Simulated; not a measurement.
PtS (P4_2/mmc) was relaxed and computed twice (plane waves, PAW), once with LDA and once with PBEsol.

```csv
,run 1,run 2
cell,"a = b = 3.4754 Å, c = 6.0668 Å, α = β = γ = 90.00°","a = b = 3.446 Å, c = 6.046 Å, α = β = γ = 90.00°"
gap (eV),0.52,0.56
ΔH_f (eV/atom),-0.46,-0.49
B₀ by P(V) fit (GPa),137,146
electron conductivity mass (mₑ),1.1,1.1
```

### Question
Which run used which functional?

### Answer
Run 1 is PBEsol, run 2 is LDA.

Standing as an ambient phase not checked: PtS, P4_2/mmc (Pt on 2c, S on 2e). All cells were relaxed under the symmetry of their starts (and spin orders); stability against distortions was not tested throughout. Rows with no word on spin ran without spin polarisation. Spin–orbit coupling is left out wherever it is not named.

Potentials: the later of the program's two PAW sets.

The program is a plane-wave DFT code.

Formation energies count from the lowest solids of the elements computed at the same level, not from gases.
